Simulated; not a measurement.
BaTiO3:
```xyz
5
Lattice="4.0193 0.0000 0.0000 0.0000 4.0193 0.0000 0.0000 0.0000 4.0193" Properties=species:S:1:pos:R:3 pbc="T T T"
Ba     2.0097     2.0097     2.0097
Ti     0.0000     0.0000     0.0000
O      0.0000     2.0097     0.0000
O      2.0097     0.0000     0.0000
O      0.0000     0.0000     2.0097
```

Relaxed with PBE.

Give charges and volumes of the independent atoms from Bader basins, PBE (plane waves, PAW).



```csv
atom,Bader charge (e),Bader volume (Å³)
Ba1,+1.54,20.6
Ti2,+2.22,7.3
O3,-1.25,12.4
```

Space group Pm-3m (cubic perovskite). This is a known high-temperature phase of the composition, computed here at zero pressure and temperature. Symmetry was held in the PBE relaxation. At this level the phase is dynamically unstable (imaginary phonons). The run is not spin-polarised. Spin–orbit coupling is left out wherever it is not named.

Potentials: the later of the program's two PAW sets.
